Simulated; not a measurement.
Starting cell, CsSnBr3 (cubic perovskite):

```xyz
5
Lattice="5.8288 0.0000 0.0000 0.0000 5.8288 0.0000 0.0000 0.0000 5.8288" Properties=species:S:1:pos:R:3 pbc="T T T"
Cs     0.0000     0.0000     0.0000
Sn     2.9144     2.9144     2.9144
Br     0.0000     2.9144     2.9144
Br     2.9144     2.9144     0.0000
Br     2.9144     0.0000     2.9144
```

In this cell atom 5 (Br, nearest neighbour Sn at 2.914 Å; its periodic images, 5.8 Å or more away, move with it) is moved by s along Cartesian z, unit vector (0.000, 0.000, 1.000); all other atoms and the cell stay fixed.

Computed with r2SCAN (plane waves to 500 eV, PAW, scalar-relativistic). k mesh 5×5×5 (Γ-centred), Fermi-Dirac smearing 0.05 eV. Energies are smeared free energies. On this mesh the relaxed cell isn't quite at rest: it carries a pressure of -0.1 GPa (compression positive) at the zero of the scan. CsSnBr3 was placed on the cubic-perovskite prototype, the structure it takes from about room temperature upwards; the energies here are static. CsSnBr3 was relaxed with its symmetry unable to fall. ΔE is measured from the undisplaced structure.

```
s (Å)   ΔE (meV/cell)
------  -------------
-0.870          239.7
-0.696          139.3
-0.522       withheld
-0.348           30.3
-0.174            7.3
0.000             0.0
0.174             7.3
0.348            30.3
0.522        withheld
0.696           139.3
0.870           239.7
```

Question: Fit an even polynomial form (powers 2, 4) to the given rows and predict ΔE at s = 0.522.

Answer: Least squares on the 9 given rows: ΔE = (236.3)·s² + (106.1)·s⁴, in meV/cell with s in Å; root-mean-square residual 0.08 meV/cell. At 0.522 the fit gives 72.3 meV/cell; the calculation gives 72.3 meV/cell, the same to the digits shown. The quadratic term alone would give 64.4 meV/cell.

(A displaced cell: forces are minus the slopes of the energy, force constants its curvatures, and phonons follow from these.)
